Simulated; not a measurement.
Input:

PbO:
```yaml
crystal:
  lattice:
    - [4.05605, 0.00000, 0.00000]
    - [0.00000, 4.05605, 0.00000]
    - [0.00000, 0.00000, 5.59757]
  atoms:
    - { symbol: Pb, position: [0.50000, 0.00000, 0.21272] }
    - { symbol: Pb, position: [0.00000, 0.50000, 0.78728] }
    - { symbol: O, position: [0.00000, 0.00000, 0.00000] }
    - { symbol: O, position: [0.50000, 0.50000, 0.00000] }
```

This is the PBE-relaxed structure. Cartesian axes are those of the cell as given.

### Question
All from PBE (plane waves, PAW), unless another level is named. Give the formation energy from the elements (no fitted shifts).

### Answer
-1.08 eV/atom.

### Question
Predict the smallest direct gap on the standard path.

### Answer
1.91 eV.

### Question
What about the weight of the valence-edge state by species (Voronoi cells)?

### Answer
O 70 %, Pb 30 %.

### Question
What about the valence-band maximum?

### Answer
off the standard path, at k = (-0.078, -0.010, 0.000).

### Question
Next, the conduction-band minimum?

### Answer
at M.

Space group P4/nmm. Symmetry was held in the PBE relaxation. The volume lies over 15 % above that of the usual cell of this phase: another minimum, or an error of the functional. A crystal of weakly bound layers computed without a dispersion correction: the cell and the soft elastic constants depend strongly on that. The references are the lowest solids computed at this level, not always the standard phases (solids in place of the gases). Spin–orbit coupling is left out wherever it is not named.

Potentials: the later of the program's two PAW sets.
